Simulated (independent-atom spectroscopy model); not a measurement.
## X-ray reflectivity of CuO / GaN

Model calculation of the specular X-ray reflectivity by Parratt recursion with Névot-Croce roughness and Henke factors; no beam divergence or background; θ is the grazing angle of incidence, not 2θ. Photon energy 17479.3 eV; layers from the top.

```tsv
layer	density (g/cm³)	thickness (nm)	roughness of its top (nm)
CuO	5.52	6.68	0.31
GaN	6.15	substrate	0.71
```

(θ (°), log₁₀ R): (0.100, -0.03), (0.150, -0.11), (0.200, -1.45), (0.250, -1.95), (0.300, -2.25), (0.350, -2.54), (0.400, -2.85), (0.450, -3.15), (0.500, -3.37), (0.550, -3.53), (0.600, -3.67), (0.650, -3.83), (0.700, -4.02), (0.750, -4.20), (0.800, -4.34), (0.850, -4.46), (0.900, -4.59), (0.950, -4.72), (1.000, -4.86), (1.050, -4.99), (1.100, -5.12), (1.150, -5.23), (1.200, -5.35), (1.250, -5.47), (1.300, -5.59), (1.350, -5.72), (1.400, -5.83), (1.450, -5.95), (1.500, -6.07), (1.550, -6.19), (1.600, -6.30), (1.650, -6.42), (1.700, -6.54), (1.750, -6.66), (1.800, -6.78), (1.850, -6.90), (1.900, -7.02), (1.950, -7.14), (2.000, -7.27), (2.050, -7.39)

The reflectivity stays below one half from 0.2° on. Away from its ends the grid shows no minima deeper than 0.02 in log₁₀ R, and log₁₀ R is -7.4 at 2.05°.
